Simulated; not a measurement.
Input file for the program:

Input:
```yaml
crystal:
  lattice:
    - [0.0, 2.8057521266, 2.8057521266]
    - [2.8057521266, 0.0, 2.8057521266]
    - [2.8057521266, 2.8057521266, 0.0]
  atoms:
    - { symbol: Ag, position: [0.5, 0.5, 0.5] }
    - { symbol: Cl, position: [0.0, 0.0, 0.0] }
kpoints:
  mp_grid: { grid: [9, 9, 9] }
  band_path:
    path:
      - [[0.0, 0.0, 0.0], [0.5, 0.0, 0.5], [0.625, 0.25, 0.625]]  # Γ-X-U
      - [[0.375, 0.375, 0.75], [0.0, 0.0, 0.0], [0.5, 0.5, 0.5], [0.5, 0.25, 0.75], [0.5, 0.0, 0.5]]  # K-Γ-L-W-X
      - [VBM, CBM]
    npoints: 18
basis: { xc_grid: 2 }
hamiltonian:
  xc: pbe
  pseudopotentials: { kind: paw }
scf:
  n_extra_bands: 8
  convergence: { dr2_threshold: 0.0000000001 }
  occupations: { method: fixed }
checkpoint: { write: static.run }
output:
  forces: true
  stress: true
  eigenvalues: true
  cutoff_correction: 700 eV
  dos:
    e_range: [-15.0, 12.0]
    de: 0.05
    nscf_kmesh: { grid: [13, 13, 13] }
    projected: { site_lists: { cell: [Ag, Cl] } }
```

Output (shortened):

```
Pseudopotential: Ag, paw, valence charge 19
Pseudopotential: Cl, paw, valence charge 7
Functional definition: PBE
Crystal: 2 atoms, lattice volume = 44.175 Å³
Basis set: ecut = 420 eV, 869 PW (Γ), exchange–correlation on 54×54×54 points (8 copies of the dense FFT grid, shifted against one another)
Bands: 21, of which v1, the nominal top of the filled ones, is band 13 counted from 1 (12 counted from 0)
Symmetry: 48 space group operations
Space group: Fm-3m (ITA 225), of the structure as read, at distance tolerance 3.5e-5 Å
k-points: 35 of 729
SCF iter   1: F=—  HF=-8670.897855 eV  |F-HF|=—  |Δ(HF+E_count)|=         —  Δρ=4.12e-4  dr2=3.37e-5  ethr=1.77e-3  ⟨swp⟩=5.0  Hψ=2925  notcnv=0  defer=203
preconditioner: auto → none
SCF iter   2: F=—  HF=-8670.898564 eV  |F-HF|=—  |Δ(HF+E_count)|=   7.09e-4  Δρ=1.97e-4  dr2=9.59e-6  ethr=1.30e-7  ⟨swp⟩=3.0  Hψ=1788  notcnv=0  defer=208
SCF iter   3: F=—  HF=-8670.898582 eV  |F-HF|=—  |Δ(HF+E_count)|=   1.85e-5  Δρ=8.18e-5  dr2=1.07e-6  ethr=3.69e-8  ⟨swp⟩=2.0  Hψ=935  notcnv=0  defer=184
SCF iter   4: F=—  HF=-8670.898587 eV  |F-HF|=—  |Δ(HF+E_count)|=   4.51e-6  Δρ=2.59e-5  dr2=1.46e-7  ethr=4.12e-9  ⟨swp⟩=2.0  Hψ=934  notcnv=0  defer=115
SCF iter   5: F=—  HF=-8670.898587 eV  |F-HF|=—  |Δ(HF+E_count)|=   5.53e-7  Δρ=9.99e-6  dr2=3.83e-8  ethr=5.62e-10  ⟨swp⟩=2.0  Hψ=1042  notcnv=0  defer=116
SCF iter   6: F=—  HF=-8670.898587 eV  |F-HF|=—  |Δ(HF+E_count)|=   9.62e-9  Δρ=1.70e-6  dr2=7.71e-10  ethr=1.47e-10  ⟨swp⟩=2.5  Hψ=928  notcnv=0  defer=117
SCF iter   7: F=-8670.898587 eV  HF=-8670.898587 eV  |F-HF|=1.09e-11  |Δ(HF+E_count)|=   1.37e-9  Δρ=1.57e-7  dr2=6.38e-12  ethr=1.00e-12  ⟨swp⟩=9.9  Hψ=3907  notcnv=0
SCF 1 converged in 7 iterations: F = -8670.898587 eV  dr2 = 6.38e-12
NSCF: frozen V_eff on 16 k-points
NSCF: frozen V_eff on 16 k-points
NSCF: frozen V_eff on 16 k-points
NSCF: frozen V_eff on 8 k-points
NSCF: frozen V_eff on 5 k-points
NSCF: frozen V_eff on 5 k-points
NSCF: frozen V_eff on 5 k-points
NSCF: frozen V_eff on 5 k-points
NSCF: frozen V_eff on 2 k-points
NSCF: frozen V_eff on 129 k-points
NSCF: frozen V_eff on 84 k-points
SCF converged after 7 iterations
Free energy (F): -8670.898587 eV
Harris-Foulkes:  -8670.898587 eV  (|F-HF|=1.09e-11)
Internal energy: -8670.898587 eV  (E = F + TS)
E sigma→0 (E₀):  -8670.898587 eV
Estimated correction to a cutoff of 700 eV: -0.002733 eV
Fermi energy:    7.477121 eV
--- Per-component energies (eV) ---
  E_band       = -370.147228
  E_kinetic    = 688.785202
  E_local      = -3263.983853  (includes V_loc(G=0)·N_el)
  E_nonlocal   = 112.667073
  E_hartree    = 1430.054711
  E_xc         = -289.758616
  E_vxc        = -353.852954  (∫ρ·V_xc dr)
  E_paw        = -4564.885050  (= ΣΔE_a)
  E_vpaw       = -413.872629  (= ΣTr[D̂ρ^β])
  E_aug_tail   = 0.000405  (compensation charges beyond the density's cutoff)
  E_ewald      = -2783.778460
  E_smearing   =  0.000000  (= −TS)
  E_closure    =  0.000000  (closes the sum)
  Σ components = -8670.898587   (vs F -8670.898587, Δ=0.00e0)
  [band-id]    e_kinetic+e_local+e_nonlocal+2·e_hartree+e_vxc+e_vpaw+e_augmentation_tail = -370.147334   (vs E_band -370.147228, Δ=-1.05e-4)
--- Forces (eV/Å), atoms counted from 1 ---
  atom   1  Ag     0.00000000     0.00000000     0.00000000
  atom   2  Cl     0.00000000     0.00000000     0.00000000
  max |Σ_I F_I| component: 0.0 eV/Å
--- Stress (GPa, compression-positive) ---
        0.000930       0.000000       0.000000
        0.000000       0.000930       0.000000
        0.000000       0.000000       0.000930
  P = ⅓ Tr σ = 0.0009 GPa (0.009 kbar)
--- Band table (eV; the first three rows and the last of 35) ---
  k-point 0: bands = ["-82.0733", "-45.6094", "-45.6094", "-45.6094", "-7.3963", "5.2137", "5.2137", "5.2137", "5.2526", "5.2526", "5.3448", "5.3448", "5.3448", "8.4424", "18.2391", "18.2391", "18.2391", "19.9554", "20.6474", "20.6474", "20.6474"]
  k-point 1: bands = ["-82.0733", "-45.6097", "-45.6094", "-45.6094", "-7.3528", "4.6585", "4.6748", "4.6748", "5.2542", "5.2542", "5.4712", "5.9711", "5.9711", "9.0064", "17.1466", "18.0141", "18.0141", "19.4194", "19.4194", "20.2022", "21.4328"]
  k-point 2: bands = ["-82.0733", "-45.6104", "-45.6095", "-45.6095", "-7.2391", "3.7837", "4.1639", "4.1639", "5.3499", "5.3499", "5.5895", "6.6219", "6.6219", "10.1339", "15.6450", "16.9472", "16.9472", "19.4475", "19.4475", "20.0069", "23.4502"]
  k-point 34: bands = ["-82.0732", "-45.6111", "-45.6108", "-45.6103", "-6.9560", "3.4538", "3.7209", "3.8598", "5.5548", "5.5611", "5.7126", "5.8078", "6.5061", "11.6606", "14.8749", "15.3246", "16.0690", "20.3169", "20.9375", "22.4388", "23.5535"]
```

Cost: around 8 core-seconds (rough) on shared cores.

Symmetry was held in the PBE relaxation. The run is not spin-polarised. Spin–orbit coupling is left out wherever it is not named.

Potentials: the later of the program's two PAW sets.

The program is a plane-wave DFT code.
